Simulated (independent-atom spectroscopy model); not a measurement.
Ion backscattering of Tc₇B₃

Material: Tc₇B₃, density 10.332 g/cm³ (from a DFT-relaxed cell). Calculated for a thin film: kinematic factor at the mean atomic weight, Rutherford cross section in the laboratory frame with L'Ecuyer screening, area = atoms × cross section. Energy loss, isotope splitting and nuclear resonances are left out, resolution is ideal, and atoms about as light as the ion give no peak.

Input settings:

```yaml
task: "rbs"
elements: ["Tc", "B"]
counts: [7, 3]
density: 10.332   # g/cm^3
ion: "H"
ion_energy: 0.2   # MeV
scattering_angle: 150   # deg
```

Conditions: 0.2 MeV ¹H ions, scattering angle 150°.

```tsv
energy (keV)	assignment	relative intensity	kinematic factor	cross section (b/sr)
141.1	B	0.59	0.7055	0.914
192.5	Tc	100.0	0.9623	66.2
```

Task: How do the shares of the listed intensity compare with the atomic fractions?

Result: Tc: 99.4 % of the intensity, 70.0 % of the atoms; B: 0.6 % of the intensity, 30.0 % of the atoms. The Rutherford cross section grows roughly as Z².
